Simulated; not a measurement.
A run. Input:

Input:
```yaml
crystal:
  lattice:
    - [2.4150414608, 1.3943248375, 3.3411046781]
    - [-2.4150414608, 1.3943248375, 3.3411046781]
    - [0.0, -2.788649675, 3.3411046781]
  atoms:
    - { symbol: Bi, position: [0.5, 0.5, 0.5] }
    - { symbol: Te, position: [0.0, 0.0, 0.0] }
kpoints:
  mp_grid: { grid: [11, 11, 11] }
basis: { xc_grid: 2 }
hamiltonian:
  xc: pbe
  pseudopotentials: { kind: paw }
scf:
  occupations: { method: gaussian, width: 0.05 }
relax:
  f_tol: 0.01
  max_steps: 60
  cell: { stress_tol: 0.008 }
output: { eigenvalues: true }
```

Output (shortened):

```
Pseudopotential: Bi, paw, valence charge 15
Pseudopotential: Te, paw, valence charge 16
Functional definition: PBE
Crystal: 2 atoms, lattice volume = 67.504 Å³
Basis set: ecut = 420 eV, 1313 PW (Γ), exchange–correlation on 60×60×60 points (8 copies of the dense FFT grid, shifted against one another)
Bands: 20, of which v1, the nominal top of the filled ones, is band 16 counted from 1 (15 counted from 0)
Symmetry: 12 space group operations
Space group: R-3m (ITA 166), of the structure as read, at distance tolerance 4.1e-5 Å
k-points: 146 of 1331
SCF iter   1: F=—  HF=-19376.662764 eV  |F-HF|=—  |Δ(HF+E_count)|=         —  Δρ=7.35e-4  dr2=5.40e-4  ethr=1.77e-3  ⟨swp⟩=6.6  Hψ=15290  notcnv=0
preconditioner: auto → Kerker (q_TF=auto, 2.396 Å⁻¹)
SCF iter   2: F=—  HF=-19376.661027 eV  |F-HF|=—  |Δ(HF+E_count)|=   1.74e-3  Δρ=4.96e-4  dr2=2.01e-4  ethr=1.74e-6  ⟨swp⟩=3.5  Hψ=7423  notcnv=0  defer=1
SCF iter   3: F=—  HF=-19376.661040 eV  |F-HF|=—  |Δ(HF+E_count)|=   1.21e-5  Δρ=2.05e-4  dr2=4.18e-5  ethr=6.48e-7  ⟨swp⟩=2.6  Hψ=4434  notcnv=0  defer=1
SCF iter   4: F=—  HF=-19376.661069 eV  |F-HF|=—  |Δ(HF+E_count)|=   2.97e-5  Δρ=9.70e-5  dr2=5.02e-6  ethr=1.35e-7  ⟨swp⟩=2.0  Hψ=3659  notcnv=0  defer=1
SCF iter   5: F=—  HF=-19376.661068 eV  |F-HF|=—  |Δ(HF+E_count)|=   1.41e-6  Δρ=2.08e-5  dr2=3.11e-7  ethr=1.62e-8  ⟨swp⟩=2.0  Hψ=4492  notcnv=0  defer=1
SCF iter   6: F=-19376.661068 eV  HF=-19376.661068 eV  |F-HF|=1.22e-9  |Δ(HF+E_count)|=   1.45e-8  Δρ=4.51e-6  dr2=1.75e-8  ethr=3.23e-10  ⟨swp⟩=8.4  Hψ=15851  notcnv=0
SCF 1 converged in 6 iterations: F = -19376.661068 eV  dr2 = 1.75e-8
relax step   1: F+E_penalty+E_count = -19376.66106788 eV  Δ(F+E_penalty+E_count) = +0.000e0 eV  max|allowed force component| = 0.0 eV/Å  Δτ_max = 0.0000 Å  P = +0.047 GPa  Ω = 67.504 Å³  (6 SCF iters, dr2 threshold 1.00e-7 eV, accepted)
Crystal: 2 atoms, lattice volume = 67.560 Å³
iter 1 solved again at ethr=8.41e-8 eV; its pass at ethr=3.10e-3 eV (dr2=2.61e-5 eV) is discarded
SCF iter   1: F=—  HF=-19376.661250 eV  |F-HF|=—  |Δ(HF+E_count)|=         —  Δρ=9.80e-5  dr2=1.33e-5  ethr=8.41e-8  ⟨swp⟩=3.0  Hψ=19053  notcnv=0
preconditioner: auto → Kerker (q_TF=auto, 2.396 Å⁻¹)
SCF iter   2: F=—  HF=-19376.661261 eV  |F-HF|=—  |Δ(HF+E_count)|=   1.15e-5  Δρ=6.17e-5  dr2=5.27e-6  ethr=4.29e-8  ⟨swp⟩=1.0  Hψ=2920  notcnv=0
SCF iter   3: F=—  HF=-19376.661260 eV  |F-HF|=—  |Δ(HF+E_count)|=   9.65e-7  Δρ=1.49e-5  dr2=2.97e-7  ethr=1.70e-8  ⟨swp⟩=2.0  Hψ=3418  notcnv=0
SCF iter   4: F=-19376.661261 eV  HF=-19376.661261 eV  |F-HF|=1.28e-8  |Δ(HF+E_count)|=   4.39e-8  Δρ=5.03e-6  dr2=2.86e-8  ethr=1.10e-10  ⟨swp⟩=4.9  Hψ=14904  notcnv=0
SCF 2 converged in 4 iterations: F = -19376.661261 eV  dr2 = 2.86e-8
relax step   2: F+E_penalty+E_count = -19376.66126052 eV  Δ(F+E_penalty+E_count) = -1.926e-4 eV  max|allowed force component| = 0.0 eV/Å  Δτ_max = 0.0000 Å  P = -0.036 GPa  Ω = 67.560 Å³  energy of the carried Pulay correction = -1.091e-5 eV  (4 SCF iters, …
Crystal: 2 atoms, lattice volume = 67.444 Å³
Basis set: ecut = 420 eV, 1325 PW (Γ), exchange–correlation on 60×60×60 points (8 copies of the dense FFT grid, shifted against one another)
iter 1 solved again at ethr=1.51e-7 eV; its pass at ethr=3.10e-3 eV (dr2=4.68e-5 eV) is discarded
SCF iter   1: F=—  HF=-19376.661418 eV  |F-HF|=—  |Δ(HF+E_count)|=         —  Δρ=1.20e-4  dr2=1.59e-5  ethr=1.51e-7  ⟨swp⟩=3.9  Hψ=19460  notcnv=0
preconditioner: auto → Kerker (q_TF=auto, 2.397 Å⁻¹)
SCF iter   2: F=—  HF=-19376.661419 eV  |F-HF|=—  |Δ(HF+E_count)|=   5.22e-7  Δρ=7.70e-5  dr2=6.87e-6  ethr=5.11e-8  ⟨swp⟩=1.0  Hψ=2920  notcnv=0
SCF iter   3: F=—  HF=-19376.661418 eV  |F-HF|=—  |Δ(HF+E_count)|=   7.50e-7  Δρ=1.62e-5  dr2=3.12e-7  ethr=2.22e-8  ⟨swp⟩=2.0  Hψ=3519  notcnv=0
SCF iter   4: F=-19376.661418 eV  HF=-19376.661418 eV  |F-HF|=1.28e-8  |Δ(HF+E_count)|=   9.32e-8  Δρ=4.81e-6  dr2=2.26e-8  ethr=1.02e-10  ⟨swp⟩=4.7  Hψ=14711  notcnv=0
SCF 3 converged in 4 iterations: F = -19376.661418 eV  dr2 = 2.26e-8
relax step   3: F+E_penalty+E_count = -19376.66141834 eV  Δ(F+E_penalty+E_count) = -1.578e-4 eV  max|allowed force component| = 0.0 eV/Å  Δτ_max = 0.0000 Å  P = -0.026 GPa  Ω = 67.444 Å³  energy of the carried Pulay correction = +8.311e-6 eV  (4 SCF iters, …
Crystal: 2 atoms, lattice volume = 67.407 Å³
iter 1 solved again at ethr=8.46e-10 eV; its pass at ethr=3.10e-3 eV (dr2=2.62e-7 eV) is discarded
SCF iter   1: F=—  HF=-19376.661415 eV  |F-HF|=—  |Δ(HF+E_count)|=         —  Δρ=7.63e-6  dr2=5.98e-8  ethr=8.46e-10  ⟨swp⟩=3.2  Hψ=19052  notcnv=0
preconditioner: auto → Kerker (q_TF=auto, 2.397 Å⁻¹)
SCF iter   2: F=—  HF=-19376.661428 eV  |F-HF|=—  |Δ(HF+E_count)|=   1.35e-5  Δρ=4.77e-6  dr2=2.10e-8  ethr=1.93e-10  ⟨swp⟩=1.5  Hψ=3297  notcnv=0
SCF iter   3: F=—  HF=-19376.661428 eV  |F-HF|=—  |Δ(HF+E_count)|=   6.54e-9  Δρ=1.48e-6  dr2=2.30e-9  ethr=6.76e-11  ⟨swp⟩=2.0  Hψ=3451  notcnv=0
SCF iter   4: F=-19376.661428 eV  HF=-19376.661428 eV  |F-HF|=1.46e-11  |Δ(HF+E_count)|=   1.31e-9  Δρ=3.79e-7  dr2=1.57e-10  ethr=5.77e-12  ⟨swp⟩=5.0  Hψ=10888  notcnv=0
SCF 4 converged in 4 iterations: F = -19376.661428 eV  dr2 = 1.57e-10
relax step   4: F+E_penalty+E_count = -19376.66142812 eV  Δ(F+E_penalty+E_count) = -9.776e-6 eV  max|allowed force component| = 0.0 eV/Å  Δτ_max = 0.0000 Å  P = -0.003 GPa  Ω = 67.407 Å³  energy of the carried Pulay correction = +1.492e-5 eV  (4 SCF iters, …
Crystal: 2 atoms, lattice volume = 67.407 Å³
iter 1 solved again at ethr=2.00e-7 eV; its pass at ethr=3.10e-3 eV (dr2=6.20e-5 eV) is discarded
SCF iter   1: F=—  HF=-19376.661246 eV  |F-HF|=—  |Δ(HF+E_count)|=         —  Δρ=1.24e-4  dr2=2.20e-7  ethr=2.00e-7  ⟨swp⟩=3.6  Hψ=24108  notcnv=0
preconditioner: auto → Kerker (q_TF=auto, 2.397 Å⁻¹)
SCF iter   2: F=—  HF=-19376.661377 eV  |F-HF|=—  |Δ(HF+E_count)|=   1.31e-4  Δρ=6.27e-5  dr2=5.65e-8  ethr=7.08e-10  ⟨swp⟩=2.6  Hψ=5321  notcnv=0
SCF iter   3: F=—  HF=-19376.661415 eV  |F-HF|=—  |Δ(HF+E_count)|=   3.86e-5  Δρ=1.09e-6  dr2=4.44e-10  ethr=1.82e-10  ⟨swp⟩=2.0  Hψ=3828  notcnv=0
SCF iter   4: F=—  HF=-19376.661415 eV  |F-HF|=—  |Δ(HF+E_count)|=   1.89e-9  Δρ=3.71e-7  dr2=7.02e-11  ethr=1.43e-12  ⟨swp⟩=2.1  Hψ=5174  notcnv=0
SCF iter   5: F=—  HF=-19376.661415 eV  |F-HF|=—  |Δ(HF+E_count)|=  2.18e-11  Δρ=7.54e-8  dr2=7.40e-12  ethr=2.27e-13 (applied; sched 1.00e-12)  ⟨swp⟩=2.0  Hψ=5187  notcnv=0
SCF iter   6: F=—  HF=-19376.661415 eV  |F-HF|=—  |Δ(HF+E_count)|=  1.46e-11  Δρ=5.41e-8  dr2=1.26e-12  ethr=2.39e-14 (applied; sched 1.00e-12)  ⟨swp⟩=2.0  Hψ=3732  notcnv=0
SCF iter   7: F=-19376.661415 eV  HF=-19376.661415 eV  |F-HF|=0.00e0  |Δ(HF+E_count)|=  7.28e-12  Δρ=1.74e-8  dr2=1.20e-13  ethr=1.00e-12  ⟨swp⟩=5.6  Hψ=12107  notcnv=0
SCF 5 converged in 7 iterations: F = -19376.661415 eV  dr2 = 1.20e-13
relax step   5: F+E_penalty+E_count = -19376.66141544 eV  Δ(F+E_penalty+E_count) = +1.268e-5 eV  max|allowed force component| = 0.0 eV/Å  Δτ_max = 0.0000 Å  P = -0.003 GPa  Ω = 67.407 Å³  stress off target by 3.54e-3 GPa  SCF on the basis re-selected at this …
basis re-selected at this cell: Δ(F+E_penalty+E_count) = +1.268e-5 eV, ΔP =  0.000 GPa vs the last step
the relaxation is at rest under the 12 symmetry operations that the run kept from its start: a minimum is not shown …
SCF converged after 7 iterations
Free energy (F): -19376.661415 eV
Harris-Foulkes:  -19376.661415 eV  (|F-HF|=0.00e0)
Internal energy: -19376.659859 eV  (E = F + TS)
E sigma→0 (E₀):  -19376.660637 eV
Entropy (-TS):   -0.001556 eV (-0.778 meV/atom)
Fermi energy:    9.874407 eV
--- Per-component energies (eV) ---
  E_band       = -362.298765
  E_kinetic    = 481.321836
  E_local      = -2739.343730  (includes V_loc(G=0)·N_el)
  E_nonlocal   = 250.023910
  E_hartree    = 1279.678071
  E_xc         = -275.404024
  E_vxc        = -248.043237  (∫ρ·V_xc dr)
  E_paw        = -15325.067870  (= ΣΔE_a)
  E_vpaw       = -665.613087  (= ΣTr[D̂ρ^β])
  E_aug_tail   = -0.000592  (compensation charges beyond the density's cutoff)
  E_ewald      = -3047.867460
  E_smearing   = -0.001556  (= −TS)
  E_closure    = 0.000000  (closes the sum)
  Σ components = -19376.661415   (vs F -19376.661415, Δ=0.00e0)
  [band-id]    e_kinetic+e_local+e_nonlocal+2·e_hartree+e_vxc+e_vpaw+e_augmentation_tail = -362.298759   (vs E_band -362.298765, Δ=6.02e-6)
--- Forces (eV/Å), atoms counted from 1 ---
  atom   1  Bi     0.00000000     0.00000000     0.00000000
  atom   2  Te     0.00000000     0.00000000     0.00000000
  max |Σ_I F_I| component: 0.0 eV/Å
--- Stress (GPa, compression-positive) ---
       -0.003537       0.000000       0.000000
        0.000000      -0.003537       0.000000
        0.000000       0.000000      -0.002148
  P = ⅓ Tr σ = -0.0031 GPa (-0.031 kbar)
--- Band table (eV; the first three rows and the last of 146) ---
  k-point 0: bands = ["-27.3605", "-27.3605", "-27.3232", "-27.3232", "-27.3082", "-13.3713", "-13.3713", "-13.3572", "-13.3572", "-13.3423", "-3.6156", "1.5990", "6.9492", "6.9492", "8.2602", "11.7437", "12.3811", "12.3811", "13.9458", "13.9458"]
  k-point 1: bands = ["-27.3605", "-27.3605", "-27.3232", "-27.3231", "-27.3082", "-13.3712", "-13.3711", "-13.3577", "-13.3567", "-13.3421", "-3.5451", "1.4146", "6.9962", "7.0654", "8.2230", "11.4732", "12.0593", "12.0965", "14.0636", "14.1776"]
  k-point 2: bands = ["-27.3604", "-27.3604", "-27.3232", "-27.3229", "-27.3081", "-13.3712", "-13.3707", "-13.3589", "-13.3553", "-13.3416", "-3.3352", "0.9223", "7.1366", "7.3515", "8.1710", "10.8214", "11.3489", "11.5661", "14.4038", "14.6228"]
  k-point 145: bands = ["-27.3605", "-27.3605", "-27.3220", "-27.3220", "-27.3082", "-13.3772", "-13.3766", "-13.3444", "-13.3440", "-13.3438", "-1.3882", "-1.0034", "6.6263", "7.2530", "7.3472", "8.7311", "8.9497", "9.6593", "17.3559", "18.0055"]
--- Relaxed structure (4 steps of the walk, 4 accepted, 1 SCFs on fresh bases) ---
  F+E_penalty+E_count = -19376.66141544 eV   max|allowed force component| = 0.0 eV/Å   (the final SCF, on the basis selected at the relaxed cell)
  cell:  # Å, volume = 67.4068 Å³
    - [2.4235482105821027, 1.3992362117736128, 3.31291206401641]
    - [-2.4235482105821027, 1.3992362117736128, 3.31291206401641]
    - [0.0, -2.798472423547225, 3.31291206401641]
  atoms:
    - { symbol: Bi, position: [0.49999999999999994, 0.49999999999999994, 0.49999999999999994] }
    - { symbol: Te, position: [0.0, 0.0, 0.0] }
```

Cost: about 30 core-seconds (a rough figure) on shared cores.

The workflow started from a Materials Project entry (that database holds measured and hypothetical structures alike); the Crystallography Open Database copy checked does not list it. COD files the formula under space group No. 164, 225. Whether it is the stable phase at ambient conditions was not checked. The PBE relaxation kept the symmetry of its start; its stability against distortions is not shown here. Spin–orbit coupling is left out wherever it is not named.

Potentials: the later of the program's two PAW sets.

The program is a plane-wave DFT code.
